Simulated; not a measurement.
**Computed properties of GaIr₃N**

GaIr3N:
```yaml
crystal:
  lattice:
    - [4.04628, 0.00000, 0.00000]
    - [0.00000, 4.04628, 0.00000]
    - [0.00000, 0.00000, 4.04628]
  atoms:
    - { symbol: Ga, position: [0.00000, 0.00000, 0.00000] }
    - { symbol: Ir, position: [0.00000, 0.50000, 0.50000] }
    - { symbol: Ir, position: [0.50000, 0.00000, 0.50000] }
    - { symbol: Ir, position: [0.50000, 0.50000, 0.00000] }
    - { symbol: N, position: [0.50000, 0.50000, 0.50000] }
```

Space group Pm-3m (No. 221), anti-perovskite; conventional cell a = 4.0463 Å, b = 4.0463 Å, c = 4.0463 Å, α = 90.00°, β = 90.00°, γ = 90.00°.

Method: DFT-PBEsol with PAW potentials. The cell and atoms are relaxed at this level. Other levels are named where they apply.

### Cell and energy

```
Property                                                      Value
-----------------------------------------------------  ------------
Volume per atom                                            13.25 Å³
Density                                                 16.55 g/cm³
Formation energy from the elements (no fitted shifts)  0.54 eV/atom
```

### Electronic structure

```
Property                                                                     Value
------------------------------------  --------------------------------------------
Electronic character                                             metallic (no gap)
Density of states at the Fermi level  0.95 states/eV per atom (mean over ±0.08 eV)
Gap with spin–orbit coupling                                       none (metallic)
```

### Magnetism

```
Item                                               Value
--------------  ----------------------------------------
Magnetic order  non-magnetic (starting moments vanished)
```

### Mechanics

```
Property                                                                       Value
--------------------------------------------  --------------------------------------
Bulk modulus (Birch–Murnaghan fit)                                         2720 kbar
Pressure derivative B′                                                           4.9
Elastic constants (relaxed ions, GPa)               C11 = 375, C12 = 221, C44 = 22.0
Mechanical stability                          stable (all eigenvalues of C positive)
Hill bulk and shear moduli                                          273 and 37.4 GPa
Young's modulus                                                              107 GPa
Poisson's ratio                                                                 0.43
Debye temperature from the elastic constants                                   215 K
```

### Phonons

```
Quantity                                                  Value
-----------------------------  --------------------------------
Highest zone-centre frequency                          297 cm⁻¹
Zone-centre stability          unstable, softest mode 201i cm⁻¹
```

The start of the workflow was typed in or built on a structure type; neither database checked (COD, Materials Project) lists it. Its standing as an ambient phase is unchecked. Symmetry was held in the PBEsol relaxation. The workflow began spin-polarised and lost its moments. The volume moved by 17 % from the start of the relaxation. Its formation energy is positive at this level, so the cell may be metastable or incomplete. As this level gives no gap, shear constants depend on the k-mesh and smearing (Fermi–Dirac, 0.1 eV here). As this level gives no gap, phonon frequencies hold no LO–TO term and depend on the k-mesh and smearing (Fermi–Dirac, 0.1 eV here). The references are the lowest solids computed at this level, not always the standard phases (solids in place of the gases). Spin–orbit coupling is left out wherever it is not named.

Potentials: the earlier of the program's two PAW sets. The files were generated under PBE; for other functionals the program regenerates the frozen cores, and for LDA and PBEsol the local potential too.
